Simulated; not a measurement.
# Profile along the P–B line in hypothetical BP (rock salt)

hypothetical BP (rock salt)

```cif
data_BP
_chemical_formula_sum 'P1 B1'
_space_group_name_H-M_alt 'P 1'
_space_group_IT_number 1
_cell_length_a 3.03255
_cell_length_b 3.03255
_cell_length_c 3.03255
_cell_angle_alpha 60.000
_cell_angle_beta 60.000
_cell_angle_gamma 60.000
loop_
_space_group_symop_operation_xyz
  'x, y, z'
loop_
_atom_site_label
_atom_site_type_symbol
_atom_site_fract_x
_atom_site_fract_y
_atom_site_fract_z
_atom_site_occupancy
P1 P 0.00000 0.00000 0.00000 1
B1 B 0.50000 0.50000 0.50000 1
```

Fields along a shortest P–B line of a {100} plane (2.14 Å), from P to B, interpolated on the slice's grid (step about 0.2 Å). The numbers are results of PBEsol (plane waves to 420 eV, PAW, scalar-relativistic), not measurements. k mesh 19×19×19. Near the nuclei the fields are pseudised (PAW); where an atom keeps semicore shells as valence, they peak there. BP was placed on the rocksalt prototype; in this space group it isn't among the measured cells at hand, so it is a hypothetical phase, unless it forms under other conditions; the measured ambient cells at hand have space group No. 216. BP was relaxed with its symmetry unable to fall.

| distance from P (Å) | valence electron density (e/Å³) | electron localisation function |
|---|---|---|
| 0.00 | 0.03 | x |
| 0.11 | 0.05 | x |
| 0.21 | 0.12 | x |
| 0.32 | 0.27 | x |
| 0.43 | 0.47 | 0.20 |
| 0.54 | 0.65 | 0.54 |
| 0.64 | 0.75 | 0.77 |
| 0.75 | 0.75 | 0.85 |
| 0.86 | 0.72 | 0.86 |
| 0.96 | 0.65 | 0.85 |
| 1.07 | 0.60 | 0.83 |
| 1.18 | 0.58 | 0.82 |
| 1.28 | 0.59 | 0.81 |
| 1.39 | 0.62 | 0.78 |
| 1.50 | 0.67 | 0.71 |
| 1.60 | 0.69 | 0.55 |
| 1.71 | 0.67 | 0.31 |
| 1.82 | 0.57 | x |
| 1.93 | 0.43 | x |
| 2.03 | 0.29 | x |
| 2.14 | 0.23 | x |

x: too close to a nucleus for the ELF to mean much.

Density on the P–B line (2.14 Å) at the density minimum between its two maxima, 1.2 Å from P: 0.58 e/Å³. ELF at that point: 0.8. ELF maximum in the middle third of the P–B line: 0.86, 0.9 Å from P.
